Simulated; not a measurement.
Relaxed Mg2Ge (anti-fluorite):

```
CELL_PARAMETERS angstrom
      0.00000     6.42125     6.42125
      3.21062     3.21062     6.42125
      3.21062     3.21062     0.00000
ATOMIC_POSITIONS crystal
  Ge 0.00000 0.00000 0.00000
  Ge 0.50000 0.00000 0.00000
  Mg 0.00000 0.25000 0.25000
  Mg 0.50000 0.25000 0.25000
  Mg 0.00000 0.75000 0.75000
  Mg 0.50000 0.75000 0.75000
```

The atoms are displaced by Q × the pattern below (from a DFPT mode at X = (0.5, 0.5, 0.0), largest move 1; Q in Å), at fixed cell. It is one choice among 2 degenerate patterns. (q is in reciprocal vectors of the primitive cell; the cell shown is doubled to hold the pattern.)

| atom | x | y | z |
|---|---|---|---|
| Ge1 | 0.330 | 0.000 | 0.000 |
| Ge2 | -0.330 | 0.000 | 0.000 |
| Mg3 | 0.000 | -1.000 | 0.000 |
| Mg4 | 0.000 | 1.000 | 0.000 |
| Mg5 | 0.000 | -1.000 | 0.000 |
| Mg6 | 0.000 | 1.000 | 0.000 |

The numbers are results of PBE (plane waves to 420 eV, PAW, scalar-relativistic), not measurements. k mesh 9×9×9 (Γ-centred), Fermi-Dirac smearing 0.05 eV. The energy includes the smearing's −TS. Stress and pressure are positive under compression. Mg2Ge was relaxed with its symmetry unable to fall. ΔE is measured from the undisplaced structure.

| Q (Å) | ΔE (eV/cell) | −dE/dQ from forces (eV/Å) | P (GPa) |
|---|---|---|---|
| -0.100 | 0.1344 | 2.725 | 0.50 |
| -0.083 | 0.0929 | 2.252 | 0.35 |
| -0.067 | 0.0593 | 1.789 | 0.23 |
| -0.050 | 0.0332 | 1.334 | 0.13 |
| -0.033 | 0.0147 | 0.886 | 0.07 |
| -0.017 | 0.0037 | 0.442 | 0.02 |
| 0.000 | 0.0000 | 0.000 | 0.01 |
| 0.017 | 0.0037 | -0.442 | 0.02 |
| 0.033 | 0.0147 | -0.886 | 0.07 |
| 0.050 | 0.0332 | -1.334 | 0.13 |
| 0.067 | 0.0593 | -1.789 | 0.23 |
| 0.083 | 0.0929 | -2.252 | 0.35 |
| 0.100 | 0.1344 | -2.725 | 0.50 |

Read from the data:

```
Item                                                                                                                 Result
-----------------------------------------------------------  --------------------------------------------------------------
Energy at Q = 0.100 Å                                                                                        134.4 meV/cell
Space group of the distorted cell                                                         Cmcm (No. 63), lowered from Fm-3m
Symmetry of the curve                                                                         even: the same for both signs
Shape of the curve                                           a single well with its minimum at or next to zero displacement
Harmonic wavenumber from the curvature (finite differences)                                                        253 cm⁻¹
```

(A displaced cell: forces are minus the slopes of the energy, force constants its curvatures, and phonons follow from these.)
